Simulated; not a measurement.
In$_{2}$OS$_{2}$:
```
CELL_PARAMETERS angstrom
      3.70673     0.00000     0.00000
     -1.85336     3.21012     0.00000
      0.00000     0.00000    38.00000
ATOMIC_POSITIONS crystal
  S  0.33333 0.66667 0.42086
  In 0.66667 0.33333 0.45442
  S  0.66667 0.33333 0.51733
  In 0.00000 0.00000 0.56172
  O  0.33333 0.66667 0.57914
```
The layer is periodic in x and y and isolated along z.

Relaxed with PBE. Special points in fractions of this cell's reciprocal vectors: Γ (0.000, 0.000, 0.000); M (0.500, 0.000, 0.000); K (0.333, 0.333, 0.000).

### Question
List the band energies nearest the valence-band maximum at these points for the unnamed program at the PBE level (PAW).

### Answer
In eV from the valence-band maximum; about four levels below and three above (degenerate sets whole), none deeper than 8.9 eV; points with the same levels are listed once.

```
k                        below           above
-  ---------------------------  --------------
Γ  -1.27 -1.27 -0.96 0.00 0.00  0.54 2.26 4.65
M      -2.30 -2.06 -0.84 -0.29  2.30 2.37 3.60
K      -2.21 -2.13 -1.73 -0.58  2.78 3.11 4.45
```

Space group P3m1 (polar In2Se3 (zinc-blende-like, planes S-In-S-In-O)-type). The layer was typed in or built on a layer type; whether it exists free-standing was not checked. The PBE relaxation kept the symmetry of its start; its stability against distortions is not shown here. Scalar-relativistic: spin–orbit coupling is off unless named, which matters more the heavier the elements.

Potentials: the later of the program's two PAW sets.
